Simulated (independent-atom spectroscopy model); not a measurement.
**CaMnSn: neutron scattering length density**

Material: CaMnSn, density 4.702 g/cm³ (from a cell in the Crystallography Open Database). Computed from tabulated neutron scattering lengths and cross sections; absorption goes as the wavelength, and magnetic scattering is left out.

Input settings:

```yaml
task: "neutron"
elements: ["Ca", "Mn", "Sn"]
counts: [1, 1, 1]
density: 4.702   # g/cm^3
wavelength: 6.0   # A
hydrogen: "none present"
```

Wavelength 6 Å.

| Item | Value |
| --- | --- |
| Scattering length density | 0.951 × 10⁻⁶ Å⁻² |
| Critical q | 0.00691 Å⁻¹ |
| Absorption coefficient | 0.635 cm⁻¹ |
| Incoherent coefficient | 0.00625 cm⁻¹ |
| N × coherent cross section (no crystal structure) | 0.125 cm⁻¹ |
| 1/e length, absorption and incoherent | 15.6 mm |
| X-ray scattering length density at Cu Kα (rₑNΣf₁, Henke) | 35.4 × 10⁻⁶ Å⁻² |
